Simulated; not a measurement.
Relaxing AcP, relaxed from a CuPt-type start to space group Fm-3m (read at 0.02 Å)

Method: LDA, scalar-relativistic; no spin polarisation; PAW, 600 eV, 8×8×8 k-mesh, Gaussian smearing of 0.05 eV; PAW files: the program's generated set soft_2.

The start was a prototype's sites filled with these elements, not a measured cell.

The first cell:

```xyz
2
Lattice="2.1920 1.2656 3.6012 -2.1920 1.2656 3.6012 0.0000 -2.5311 3.6012" Properties=species:S:1:pos:R:3 pbc="T T T"
Ac    0.0000    0.0000    5.4018
P     0.0000    0.0000    0.0000
```

The runs in order:

```tsv
run	level	k-mesh	kind	V (Å³/atom)	P (GPa)	E − E(final) (meV/atom)	gap on the mesh (eV)
1	LDA	6×6×6	shape and atoms relaxed, volume fixed	29.97	-0.9	–	metal
2	LDA	6×6×6	shape and atoms relaxed, volume fixed	29.57	0.1	–	metal
3	LDA	8×8×8	shape and atoms relaxed, volume fixed	29.57	0.0	0.0	metal
```

Cell and atoms are those of this level's equilibrium.

The final structure (symmetry read at 0.01 Å). The structure is cubic, space group Fm-3m (No. 225). Conventional cell: a = 6.185 Å, b = 6.185 Å, c = 6.185 Å, α = 90.00°, β = 90.00°, γ = 90.00°. Ac (site symmetry m-3m) is surrounded by 6 P at 3.09 Å. P (site symmetry m-3m) has 6 Ac at 3.09 Å as nearest neighbours. (Shells end 15 % past the nearest neighbour.)

- At the final geometry the gap, band path included, is zero (metallic).
- The equation of state gives B0 = 74 GPa.
- Against the elements' standard states, run alike and uncorrected, the formation energy is -1.46 eV/atom.
- The runs in the table took roughly 1.2 core-minutes.

**Reading the result.**

Formal charges Ac³⁺, P³⁻ balance and leave closed shells on every ion, yet the run finds no gap: the anions' valence bands overlap the cations' empty bands. Semilocal functionals make gaps too small, by up to about 1 eV in such compounds, so the real crystal may have a narrow gap or be a semimetal.

No spin–orbit coupling, a notable omission for heavy elements.
